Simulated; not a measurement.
FeS2 in space group Pa-3 (No. 205; Fe on 4a, S on 8c), plane-wave PAW r²SCAN. The conduction-band minimum lies at Γ, with 1 equivalent valley. Second derivatives d²E/dk² of the lowest band at one valley (eV·Å²), along Cartesian directions:

```json
[
 {"direction": "[100]", "d²E/dk²": "17.89"},
 {"direction": "[010]", "d²E/dk²": "17.89"},
 {"direction": "[001]", "d²E/dk²": "17.89"},
 {"direction": "[110]", "d²E/dk²": "17.88"},
 {"direction": "[101]", "d²E/dk²": "17.88"},
 {"direction": "[011]", "d²E/dk²": "17.88"}
]
```

Question: Find the principal effective masses, the density-of-states mass and the conductivity mass.

Answer: Off-diagonal terms follow from H_xy = H[110] − (H_xx + H_yy)/2, and m*/mₑ = 7.620 eV·Å² over each eigenvalue: 0.43, 0.43, 0.43. One valley's DOS mass (m₁m₂m₃)^(1/3) = 0.43, conductivity mass 3/(Σ 1/mᵢ) = 0.43 mₑ.

Question: What effective density of states Nc follows at 300 K for parabolic valleys?

Answer: Nc = 2.509e19 × 1 × (0.43)^(3/2) ≈ 7.1e18 cm⁻³.

The r²SCAN relaxation kept the symmetry of its start. The workflow began spin-polarised and lost its moments.

Potentials: the later of the program's two PAW sets.

Edges and masses are those of Kohn–Sham bands, whose gap is no quasiparticle gap.
